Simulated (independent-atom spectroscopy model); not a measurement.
ThS: calculated X-ray and electron spectroscopy data

Density 9.561 g/cm³ (from a cell in the Crystallography Open Database); formula mass 264 g/mol; mass fractions Th 87.9 %, S 12.1 %.

**Electron backscattering and penetration.** Simulated by single-scattering Monte Carlo in a thick homogeneous target (6000 tracks per energy, so values carry statistical noise): Dirac partial-wave elastic cross sections of free atoms and continuous slowing down by the Joy-Luo formula, without straggling or secondary electrons. Tracks are followed down to 3 % of the beam energy or 100 eV, whichever is larger.

Beam tilt 70° from the normal.

```
beam (keV)  backscatter coefficient  mean exit energy / beam energy  depth holding 99 % of tracks (nm)  median deposition depth (nm)  radius holding 90 % of exits (nm)
         2                     0.63                            0.78                                 34                           6.6                                 20
         5                     0.66                            0.81                                120                            26                                 66
        15                     0.68                            0.85                                610                           150                                310
```

**Microprobe k-ratios.** k-ratios are calculated against notional pure-element standards by Monte Carlo with 8000 tracks; absorption is included, secondary fluorescence is not, and H to Be give no line.

Beam 5 keV at normal incidence, take-off angle 40°.

```
 line  mass share (%)  k-ratio  k / mass fraction  escaping fraction  mean depth (nm)
Th Mα            87.9    0.782               0.89               0.97               23
 S Kα            12.1    0.197               1.62               0.95               29
```

Timing: of two timed runs behind this (inputs of 2 atoms), the shorter took 0.58 s of wall time and the longer 1.2 s, on one thread of Intel Xeon at 2.6 GHz. The hosts were shared with other jobs.
